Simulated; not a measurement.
The relaxed structure here is a generated cell of NbP: the first start was made by placing the elements on the sites of a structure type, and the end was not matched to a known phase here, so it may be hypothetical.

A relaxed structure of NbP. Space group Cccm (No. 66). Method: r2SCAN (plane waves to 500 eV, PAW, scalar-relativistic).

Space group Cccm (No. 66); a = 5.590 Å, b = 9.670 Å, c = 7.839 Å, α = β = γ = 90.00°

```tsv
atom	site	symmetry	x	y	z
Nb	4a	222	0.0000	0.0000	0.2500
Nb	8k	..2	0.2500	0.2500	0.2811
P	4b	222	0.0000	0.5000	0.2500
P	8l	..m	0.0525	0.1716	0.0000
```
(The calculation used a cell of 12 atoms; values per cell refer to that cell.)

Volume per atom: 17.66 Å³
Band gap: no gap (metallic)
Density of states at the Fermi level: about 0.43 states/eV/atom (0.05 eV Fermi–Dirac broadening, 10×10×6 k-mesh)
Shortest distances: Nb–P 2.53 Å; P–P 2.68 Å; Nb–Nb 2.80 Å
k-mesh: 10×10×6

Band energies at high-symmetry points (eV from the Fermi level; labels of this space group; no spin-orbit coupling), from −5 eV up to 1.7 eV:

```json
[
 {"point": "Γ", "energies": "-4.75 -4.67 -4.57 -3.92 -3.34 -3.28 -3.19 -3.11 -3.00 -2.90 -2.83 -2.80 -2.48 -2.44 -2.37 -2.27 -1.25 -0.99 -0.77 -0.29 -0.11 0.20 0.47 0.92 1.03 1.46 1.50"},
 {"point": "Y", "energies": "-4.94 -4.73 -4.52 -4.50 -3.98 -3.77 -3.58 -3.13 -3.08 -2.95 -2.70 -2.00 -1.96 -1.58 -1.13 -0.94 -0.59 -0.38 -0.37 -0.05 0.25 0.59 0.92 0.97 1.03 1.29 1.34 1.41"},
 {"point": "C0", "energies": "-4.96 -4.94 -4.20 -4.20 -3.96 -3.85 -3.41 -3.11 -2.67 -2.54 -2.10 -1.75 -1.67 -1.57 -1.35 -0.38 -0.04 0.03 0.05 0.11 0.39 0.47 1.24 1.28 1.31 1.54"},
 {"point": "Σ0", "energies": "-4.96 -4.94 -4.20 -4.20 -3.96 -3.85 -3.41 -3.11 -2.67 -2.54 -2.10 -1.75 -1.67 -1.57 -1.35 -0.38 -0.04 0.03 0.05 0.11 0.39 0.47 1.24 1.28 1.31 1.54"},
 {"point": "Z", "energies": "-4.74 -4.74 -4.38 -4.38 -4.32 -4.32 -3.10 -3.10 -2.82 -2.82 -2.43 -2.43 -2.38 -2.38 -2.27 -2.27 -1.97 -1.97 -1.39 -1.39 0.86 0.86 1.36 1.36 1.57 1.57"},
 {"point": "A0", "energies": "-4.62 -4.62 -4.37 -4.37 -3.59 -3.59 -3.18 -3.18 -2.60 -2.60 -2.32 -2.32 -1.39 -1.39 -0.92 -0.92 -0.76 -0.76 0.08 0.08 0.72 0.72 1.45 1.45"},
 {"point": "E0", "energies": "-4.62 -4.62 -4.37 -4.37 -3.59 -3.59 -3.18 -3.18 -2.60 -2.60 -2.32 -2.32 -1.39 -1.39 -0.92 -0.92 -0.76 -0.76 0.08 0.08 0.72 0.72 1.45 1.45"},
 {"point": "T", "energies": "-4.57 -4.57 -4.36 -4.36 -3.62 -3.62 -2.95 -2.95 -2.55 -2.55 -2.14 -2.14 -1.57 -1.57 -1.18 -1.18 -0.48 -0.48 0.47 0.47 1.02 1.02 1.08 1.08 1.31 1.31 1.64 1.64"}
]
```

No spin polarisation in the result.

It was reached from a disturbed copy of a P6/mmm (No. 191) cell (AFLOW prototype AB_hP6_191_f_ad (B35, as in CoSn)), against which it lies -0.02 eV/atom.
